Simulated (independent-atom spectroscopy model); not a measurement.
Line intensities are computed for a thin foil, without absorption or detector efficiency. Only a fixed set of main lines is modelled (Kα, Kβ; from Sc Lℓ, Lη, Lα, Lβ1-4,6,15, Lγ1-3; from Gd Mα and Mβ, which are rough), and Siegbahn partners within 80 eV are merged at their weighted mean. Lines under 0.5 % are left out. Conditions: 60 keV beam, spectrum up to 20 keV.

Question: Every element of the compound shows at least one peak. Which elements are present, and in what ratio?

```
energy (keV)  relative intensity
       0.678                 4.6
       0.693                 1.2
       0.776                52.3
       0.791                14.9
       0.866                 2.9
       2.996               100.0
       3.147                58.1
       6.925                48.0
       7.649                 6.5
      11.118                 1.9
      12.809                 3.2
      12.968                28.1
      15.619                 6.4
      15.641                 1.2
      16.202                 9.2
      16.426                 1.1
      18.980                 2.0
```

In this model the signal per atom, relative to the largest, is 0.523 for the peak at 0.776, 1.00 for the peak at 2.996.

Answer: ThCo. Assignments: 0.678 Co Lℓ, 0.693 Co Lη, 0.776 Co Lα1,2, 0.791 Co Lβ1, 0.866 Co Lβ3,4, 2.996 Th Mα1,2, 3.147 Th Mβ, 6.925 Co Kα1,2, 7.649 Co Kβ1,3, 11.118 Th Lℓ, 12.809 Th Lα2, 12.968 Th Lα1, 15.619 Th Lβ2,15, 15.641 Th Lβ4, 16.202 Th Lβ1, 16.426 Th Lβ3, 18.980 Th Lγ1. Intensity over signal per atom gives Co 52.3/0.523 ≈ 100, Th 100.0/1.00 ≈ 100, in the ratio 1 : 1.
